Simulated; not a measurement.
Relaxed-ion elastic tensor of SnS in space group Pnma (No. 62; Sn on 4c, S on 4c) in GPa (Voigt order), r²SCAN (plane waves, PAW); density 4.85 g/cm³, 25.79 Å³ per atom.

```
35.6  20.4   7.4   0.0   0.0   0.0
20.4  67.4  20.5   0.0   0.0   0.0
 7.4  20.5  40.6   0.0   0.0   0.0
 0.0   0.0   0.0  28.0   0.0   0.0
 0.0   0.0   0.0   0.0   5.5   0.0
 0.0   0.0   0.0   0.0   0.0  18.6
```

Problem. Is the crystal mechanically stable?

Solution. Yes: the smallest eigenvalue of C is 5.5 GPa.

Problem. Work out the Voigt, Reuss and Hill averages.

Solution. K_V = 26.7, K_R = 22.6, K_H = 24.6; G_V = 16.8, G_R = 12.3, G_H = 14.5 GPa.

Problem. Give Young's modulus, Poisson's ratio, Pugh's ratio and the universal anisotropy index.

Solution. E = 9KG/(3K + G) = 36.4 GPa; ν = 0.25; K/G = 1.70 (near the Pugh limit of 1.75, no verdict); A_U = 5G_V/G_R + K_V/K_R − 6 = 2.03.

Problem. Estimate the sound speeds and the Debye temperature.

Solution. v_l = √((K + 4G/3)/ρ) = 3010 m/s, v_t = √(G/ρ) = 1730 m/s, mean 1920 m/s; Θ = (h/k)(3n/4πV)^(1/3) v_m = 194 K.

Problem. Solve the Christoffel equation for the three sound speeds along x, y, z.

Solution. Eigenvalues of C_ijkl n_j n_l equal ρv². In km/s, slowest first: x 1.07, 1.96, 2.71; y 1.96, 2.40, 3.73; z 1.07, 2.40, 2.89.

Problem. How much does each axis shrink under pressure?

Solution. Linear compressibilities β_i = Σ_j S_ij (j = 1 to 3): x 23, y 2.0, z 19 per TPa.

The r²SCAN relaxation kept the symmetry of its start. The volume moved by 53 % from the start of the relaxation. Spin–orbit coupling is left out wherever it is not named.

Potentials: the later of the program's two PAW sets.
